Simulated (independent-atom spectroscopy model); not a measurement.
Peak areas are calculated for a homogeneous solid (computed cross sections, dipole angular factors, TPP-2M paths, tabulated binding energies of the elements, no chemical shifts). The TPP-2M gap parameter is set to 0, which shortens the paths if the solid is an insulator. Listed are full shells bound by more than 14 eV, with kinetic energy above 150 eV and area above 1 % of the strongest (a doublet is listed only if both partners pass the cuts on binding and kinetic energy, and then whole if its stronger partner passes 1 %); Auger lines and the 2s levels of N, O and F are left out, and shallow levels are bands in real solids. Conditions: photon energy 1486.7 eV, 90° between source and analyser; density 5.786 g/cm³.

**Question.** Every element of the compound shows at least one peak. Which elements are present, and in what ratio?

```
binding energy (eV)  relative intensity
               54.7                 2.0
               57.2                11.7
               74.2                 4.9
               83.9                90.6
               87.6                71.2
              107.2                 5.2
              335.1               100.0
              353.2                66.3
              546.3                44.9
              642.7                15.0
              762.1                13.2
```

In this model the signal per atom, relative to the largest, is 0.00653 for the peak at 54.7, 1.00 for the peak at 335.1.

**Answer.** Li₃Au. Assignments: 54.7 Li 1s, 57.2 Au 5p3/2, 74.2 Au 5p1/2, 83.9 Au 4f7/2, 87.6 Au 4f5/2, 107.2 Au 5s, 335.1 Au 4d5/2, 353.2 Au 4d3/2, 546.3 Au 4p3/2, 642.7 Au 4p1/2, 762.1 Au 4s. Intensity over signal per atom gives Li 2.0/0.00653 ≈ 300, Au 100.0/1.00 ≈ 100, in the ratio 3 : 1.
